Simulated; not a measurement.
A generated cell, not matched to a known phase here, of CdGaSe₂: I-42d (No. 122), tI16, chalcopyrite type; a = 6.0925 Å, b = 6.0925 Å, c = 12.6943 Å, α = 90.00°, β = 90.00°, γ = 90.00°; Cd 4a (0.000, 0.000, 0.000); Ga 4b (0.000, 0.000, 0.500); Se 8d (0.250, 0.236, 0.375). Computed with PBE (plane waves to 420 eV, PAW, scalar-relativistic). Element references, the lowest calculated here: Cd (P6₃/mmc), Se (P3₁21), Ga (Cmce).

Total energies (eV/atom, σ → 0; comparable only within this code, potentials and settings):

```tsv
phase	E (eV/atom)
CdGaSe2 (I-42d)	-5744.347
Cd (P6₃/mmc)	-8254.454
Se (P3₁21)	-5469.079
Ga (Cmce)	-3783.021
Cd(GaSe2)2 (I-4)	-5385.886
CdSe (F-43m)	-6862.398
```

**Question.** What is the formation energy of this I-42d form of CdGaSe2 from the elements?

**Answer.** E_f = -5744.347 − [1 × (-8254.454) + 1 × (-3783.021) + 2 × (-5469.079)] / 4 = -0.44 eV/atom (-1.8 eV per formula unit).

**Question.** How does this cell stand against the other phases calculated?

**Answer.** It lies 0.14 eV/atom above their hull: CdGaSe2 → 0.33 Cd(GaSe2)2 + 0.67 CdSe + 0.33 Ga (Cd(GaSe2)2 I-4, Ga Cmce, CdSe F-43m) releases that much. The known compound GaSe was not calculated; with it, CdSe + GaSe is the natural split to test, so 0.14 eV/atom is a lower bound for this cell and free Ga need not be a real product. A lower structure of this composition may exist.

Hull of the energies calculated here, no anion corrections, zero temperature, no zero-point energy; an uncalculated phase could lie lower. Values are rounded to 0.01 eV/atom. Not shown to be the ambient phase of their composition (a lower form may be missing, and a cell relaxed within its start's symmetry can be a saddle point): CdGaSe2 (I-42d), CdSe (F-43m, zinc blende; the ambient form is wurtzite). The compounds carry no spin polarisation.
